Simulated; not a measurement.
# RaS, relaxed from a CuPt-type start to space group Fm-3m (read at 0.02 Å)

The computed numbers are results of PBE, scalar-relativistic (no spin polarisation) in a plane-wave PAW code at 600 eV, Γ-centred 4×4×7 mesh, 0.05 eV Gaussian smearing. The datasets are the program's generated set soft_2.

```
CELL_PARAMETERS angstrom
4.68241 2.70339 7.66026
-4.68241 2.70339 7.66026
0.00000 -2.70339 3.83013
ATOMIC_POSITIONS crystal
Ra 0.25000 0.25000 0.50000
S 0.00000 0.00000 0.00000
Ra 0.25000 0.75000 0.50000
S 0.00000 0.50000 0.00000
Ra 0.75000 0.25000 0.50000
S 0.50000 0.00000 0.00000
Ra 0.75000 0.75000 0.50000
S 0.50000 0.50000 0.00000
```

This is a trial structure: the heavier alkaline earths' oxides and chalcogenides take the rock-salt structure.

The cell above (space group Fm-3m at a tolerance of 0.05 Å) comes from a relaxation within its symmetry on a finer mesh. All atoms were then moved at random (spread 0.10 Å) and the cell was relaxed without symmetry at fixed volume.

Is the structure a local minimum under this test?

It returns: the energy ends within 0.1 meV/atom of the undisturbed cell and space group Fm-3m is found again (tolerance 0.05 Å). The test covers only distortions that fit this cell.

No spin–orbit coupling, a notable omission for heavy elements.

Wall times with 8 atoms in the input, where recorded: PBE single point, 52 s; PBE fixed-volume relaxation, 7.4 min. They ran on 2 threads (processor not recorded). Launch command: `dft run input.yaml --threads 2 --pin off --max-ram 3072MiB --backend cpu --events-out ev --progress --plain --runs-dir out`. The times give a sense of scale, and aren't a controlled comparison. The program was a development build.
